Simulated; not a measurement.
# AlAg: computed property card

AlAg:
```yaml
crystal:
  lattice:
    - [0.00000, 2.65986, 2.65986]
    - [2.65986, 0.00000, 2.65986]
    - [2.65986, 2.65986, 0.00000]
  atoms:
    - { symbol: Ag, position: [0.00000, 0.00000, 0.00000] }
    - { symbol: Al, position: [0.50000, 0.50000, 0.50000] }
```

Space group Fm-3m (No. 225), rock salt; conventional cell a = b = c = 5.3197 Å, α = β = γ = 90.00°.

Method: PBEsol in a plane-wave PAW code. The cell and atoms are relaxed at this level. Other levels are named where they apply.

**Cell and energy**

| Property | Result |
|---|---|
| Volume per atom | 18.82 Å³ |
| Density | 5.95 g/cm³ |
| Formation energy from the elements (no fitted shifts) | 0.26 eV/atom |

**Electronic structure**

| Quantity | Value |
|---|---|
| Electronic character | metallic (no gap) |
| Density of states at the Fermi level | 0.39 states/eV per atom (mean over ±0.08 eV) |
| Gap with spin–orbit coupling | none (metallic) |

**Mechanics**

| Property | Result |
|---|---|
| Bulk modulus (Birch–Murnaghan fit) | 76.0 GPa |
| Pressure derivative B′ | 5.0 |
| Elastic constants (relaxed ions, GPa) | C11 = 141, C12 = 44.4, C44 = -14.8 |
| Mechanical stability | unstable (C has a negative eigenvalue) |

**Phonons**

| Property | Value |
|---|---|
| Highest zone-centre frequency | 199 cm⁻¹ |
| Zone-centre stability | no imaginary mode at Γ |

The start of the workflow was typed in or built on a structure type; neither database checked (COD, Materials Project) lists it. Whether it is the stable phase at ambient conditions was not checked. The cell was relaxed with PBEsol under the symmetry of its start. The run is not spin-polarised. The volume moved by 18 % from the start of the relaxation. Its formation energy is positive at this level, so the cell may be metastable or incomplete. As this level gives no gap, shear constants depend on the k-mesh and smearing (Fermi–Dirac, 0.1 eV here). As this level gives no gap, phonon frequencies hold no LO–TO term and depend on the k-mesh and smearing (Fermi–Dirac, 0.1 eV here). The references are the lowest solids computed at this level, not always the standard phases. Scalar-relativistic: spin–orbit coupling is off unless named, which matters more the heavier the elements.

Potentials: the earlier of the program's two PAW sets. The files were generated under PBE; for other functionals the program regenerates the frozen cores, and for LDA and PBEsol the local potential too.
